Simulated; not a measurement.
NbCuN2:
```
CELL_PARAMETERS angstrom
      1.56068     0.90106     5.76670
     -1.56068     0.90106     5.76670
      0.00000    -1.80212     5.76670
ATOMIC_POSITIONS crystal
  Nb 0.50000 0.50000 0.50000
  Cu 0.00000 0.00000 0.00000
  N  0.10530 0.10530 0.10530
  N  0.89470 0.89470 0.89470
```

Relaxed with PBEsol.

### Question
Give the optical modes at the zone centre with their infrared activity from DFPT, PBEsol in a plane-wave PAW code.

### Answer
Transverse frequencies, without the LO–TO term; a row sums one degenerate level.

| ω (cm⁻¹) | degeneracy | IR ((D/Å)²/amu) | activity | symmetry |
|---|---|---|---|---|
| 65 | 2 | 16.45 | IR | Eu |
| 174 | 2 | 197.10 | IR | Eu |
| 250 | 1 | 8.80 | IR | A2u |
| 486 | 2 | 0.00 | IR-inactive | Eg |
| 650 | 1 | 16.72 | IR | A2u |
| 774 | 1 | 0.00 | IR-inactive | A1g |

### Question
How high does the top mode go among those that the LO–TO term moves?

### Answer
491 cm⁻¹ for q along x, 491 cm⁻¹ for q along y, 684 cm⁻¹ for q along z.

Space group R-3m. The start of the workflow was typed in or built on a structure type; neither database checked (COD, Materials Project) lists it. Whether it is the stable phase at ambient conditions was not checked. The cell was relaxed with PBEsol under the symmetry of its start; of distortions, only those at the zone centre were tested. The workflow began spin-polarised and lost its moments.

Potentials: the earlier of the program's two PAW sets. The files were generated under PBE; for other functionals the program regenerates the frozen cores, and for LDA and PBEsol the local potential too.
